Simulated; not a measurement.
**How much do the gradients of Ru depend on the method?**

Cell: a COD entry, whose atoms a relaxation with PBE at fixed cell left in place.

```
Ru
1.0
     2.70580    0.00000    0.00000
    -1.35290    2.34329    0.00000
     0.00000    0.00000    4.28190
Ru
2
Cartesian
  0.0000 1.5622 1.0705
  1.3529 0.7811 3.2114
```

Atom numbers follow the list; atoms alike are taken as one site, whose name carries the number of the first.

First run. Computed with an electronic-structure code: DFT, PBE, plane waves and PAW, scalar-relativistic, 420 eV cutoff, Γ-centred 20×20×11 k-points, Fermi–Dirac smearing 0.05 eV.

```csv
site,atom,V_zz (10²¹ V/m²),η
Ru,1,-1.19,0.00
```

Second run. The same atoms and settings, except that the functional is PBEsol.

Question: What does the second run give?

Answer: 

```json
{"site": "Ru", "atom": "1", "V_zz": "-1.25", "η": "0.00", "change of V_zz": "-0.06"}
```

The largest change of V_zz is on Ru, from -1.19 to -1.25.

With no gap above 0.1 eV, as in a metal, the gradients can converge slowly in k. Without spin–orbit coupling (the program notes it for Ru) the gradients can shift by some per cent, and by up to a factor of two, as the program warns.
For the first run: At this cell the principal stresses reach 5 GPa in size with PBE, which can matter for small gradients. With these PAW files V_zz is typically within 2 to 3 % of all-electron values, but misses above 10 % occur on Ru.
For the second run: At this cell the PBEsol pressure is -6 GPa, so with PBEsol the cell would shrink if it were relaxed.

Timing: two timed runs behind this (inputs of 2 atoms) needed 4.8 s of wall time each, on one thread of Intel Xeon 6975P-C (Granite Rapids). Launch command: `dft run input.yaml --threads 1 --pin off --max-ram 3072MiB --backend cpu --events-out ev --progress --plain --runs-dir out`. The hosts were shared with other jobs. The program was a development build.
